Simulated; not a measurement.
hypothetical Si (space group Pm-3n)

```
Si
1.0
    4.86633     0.00000     0.00000
    0.00000     4.86633     0.00000
    0.00000     0.00000     4.86633
Si
8
Direct
  0.25000   0.00000   0.50000
  0.75000   0.00000   0.50000
  0.00000   0.50000   0.25000
  0.00000   0.50000   0.75000
  0.50000   0.25000   0.00000
  0.50000   0.75000   0.00000
  0.00000   0.00000   0.00000
  0.50000   0.50000   0.50000
```

The slice is a {100} plane (indices of the conventional cell) through the point (0.250, 0.000, 0.500) (fractional), spanned by u = [100] and v = [010] in vectors of this cell: u (4.87 Å) and v (4.87 Å, at 90° to u). It covers one period; positions are fractions (u, v).

Level of theory: PBEsol (plane waves to 420 eV, PAW, scalar-relativistic). k mesh 10×10×10. These are valence fields of a PAW run, semicore shells included where kept as valence: close to a nucleus they are smooth pseudo fields. Si was placed on the given prototype; in this space group it isn't among the measured cells at hand, so it is a hypothetical phase, unless it forms under other conditions; the measured ambient cells at hand have space group No. 227. Si was relaxed with its symmetry unable to fall.

### Question
The ELF has two equal maxima, mirrored about the midpoint, in the middle third of the shortest Si–Si line in this plane (2.43 Å). Where, and how high?

### Answer
0.78, one maximum 1.0 Å from each Si.

### Question
What is the valence density on the shortest Si–Si line in this plane (2.43 Å), at its midpoint?

### Answer
0.44 e/Å³.

### Question
What is the ELF at the midpoint of the shortest Si–Si line in this plane (2.43 Å)?

### Answer
0.76.

### Question
Sketch the electron localisation function (ELF) on this plane as a map.

### Answer
| v \ u | 0.00 | 0.12 | 0.25 | 0.38 | 0.50 | 0.62 | 0.75 | 0.88 |
|---|---|---|---|---|---|---|---|---|
| 0.88 | 0.52 | 0.69 | 0.57 | 0.69 | 0.52 | 0.65 | 0.55 | 0.65 |
| 0.75 | 0.50 | 0.54 | 0.52 | 0.54 | 0.50 | 0.34 | 0.25 | 0.34 |
| 0.62 | 0.40 | 0.67 | 0.52 | 0.67 | 0.40 | 0.40 | 0.55 | 0.40 |
| 0.50 | 0.52 | 0.52 | x | 0.52 | 0.52 | 0.57 | 0.76 | 0.57 |
| 0.38 | 0.40 | 0.67 | 0.52 | 0.67 | 0.40 | 0.40 | 0.55 | 0.40 |
| 0.25 | 0.50 | 0.54 | 0.52 | 0.54 | 0.50 | 0.34 | 0.25 | 0.34 |
| 0.12 | 0.52 | 0.69 | 0.57 | 0.69 | 0.52 | 0.65 | 0.55 | 0.65 |
| 0.00 | x | 0.59 | 0.76 | 0.59 | x | 0.59 | 0.76 | 0.59 |

Values: electron localisation function (ELF). Points within 0.5 Å of a nucleus are blanked (x), as the pseudised field means little there.
